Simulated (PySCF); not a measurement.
# What different calculations give for H3Cl4HfN (SMILES [NH3]->[Hf]([Cl])([Cl])([Cl])[Cl])

| quantity | value | level | conditions |
|---|---|---|---|
| dipole moment | 5.84 D | CAM-B3LYP/def2-TZVP, PySCF | [1] |
| dipole moment | 5.57 D | PBE/def2-TZVP, PySCF | [1] |
| highest occupied level | -10.19 eV | CAM-B3LYP/def2-TZVP, PySCF | [1] |
| highest occupied level | -7.48 eV | PBE/def2-TZVP, PySCF | [1] |
| mean static polarisability | 96.7 bohr³ | CAM-B3LYP/def2-TZVP, PySCF | [1] |
| mean static polarisability | 104 bohr³ | PBE/def2-TZVP, PySCF | [1] |
| orbital gap | 9.50 eV | CAM-B3LYP/def2-TZVP, PySCF | [1] |
| orbital gap | 4.90 eV | PBE/def2-TZVP, PySCF | [1] |

[1] gas phase, geometry PBE-D3(BJ)/def2-SVP.

Each value carries the errors of the level beside it; levels differ from row to row.
